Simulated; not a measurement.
**Question.** Each is relaxed and computed with an electronic-structure code at the PBEsol level (PAW). Which is the only one with a gap?
A) SiB2Mo5, I4/mcm (Si on 4a, B on 8h, Mo on 4c, Mo on 16l)
B) SiGe, R-3m (Ge on 3a, Si on 3b)
C) YSi2, I4_1/amd (Y on 4a, Si on 8e)
D) SiBi2O5, Cmc2_1 (Pearson symbol oS32)

**Answer.** D, SiBi2O5, Cmc2_1 (Pearson symbol oS32). SiBi2O5: gap 2.70 eV; YSi2: metal; SiGe: metal; SiB2Mo5: metal. Typed or built starts, not in the databases checked: SiGe, R-3m (Ge on 3a, Si on 3b). Standing as an ambient phase not checked: SiBi2O5, Cmc2_1 (Pearson symbol oS32); YSi2, I4_1/amd (Y on 4a, Si on 8e); SiB2Mo5, I4/mcm (Si on 4a, B on 8h, Mo on 4c, Mo on 16l). All cells were relaxed under the symmetry of their starts (and spin orders); stability against distortions was not tested throughout. Rows with no word on spin ran without spin polarisation. Scalar-relativistic: spin–orbit coupling is off unless named, which matters more the heavier the elements.

Potentials: the later of the program's two PAW sets.
